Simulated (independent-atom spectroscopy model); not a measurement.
# X-ray reflectivity of In₂O₃ / ZrO₂ / TiSi₂ / AlAs / SiO₂

Simulated: specular X-ray reflectivity by Parratt recursion with Névot-Croce roughness and Henke factors; no beam divergence or background; θ is the grazing angle of incidence, not 2θ. Photon energy 8047.8 eV; layers from the top.

```tsv
layer	density (g/cm³)	thickness (nm)	roughness of its top (nm)
In₂O₃	6.37	4.83	0.14
ZrO₂	5.17	33.7	0.89
TiSi₂	4	21	0.97
AlAs	3.25	36.2	0.15
SiO₂	2.2	substrate	0.41
```

(θ (°), log₁₀ R): (0.060, -0.01), (0.070, -0.01), (0.080, -0.02), (0.090, -0.02), (0.100, -0.02), (0.110, -0.02), (0.120, -0.03), (0.130, -0.03), (0.140, -0.03), (0.150, -0.03), (0.160, -0.04), (0.170, -0.04), (0.180, -0.04), (0.190, -0.05), (0.200, -0.05), (0.210, -0.05), (0.220, -0.06), (0.230, -0.06), (0.240, -0.07), (0.250, -0.07), (0.260, -0.08), (0.270, -0.09), (0.280, -0.10), (0.290, -0.12), (0.300, -0.15), (0.310, -0.20), (0.320, -0.33), (0.330, -0.54), (0.340, -0.72), (0.350, -0.60), (0.360, -0.66), (0.370, -0.88), (0.380, -1.02), (0.390, -1.05), (0.400, -1.02), (0.410, -1.01), (0.420, -1.11), (0.430, -1.22), (0.440, -1.19), (0.450, -1.20), (0.460, -1.36), (0.470, -1.52), (0.480, -1.50), (0.490, -1.44), (0.500, -1.43), (0.510, -1.41), (0.520, -1.45), (0.530, -1.61), (0.540, -1.84), (0.550, -1.83)

The reflectivity stays below one half from 0.32° on. Away from its ends the grid shows 4 minima deeper than 0.02 in log₁₀ R, and log₁₀ R is -1.8 at 0.55°.
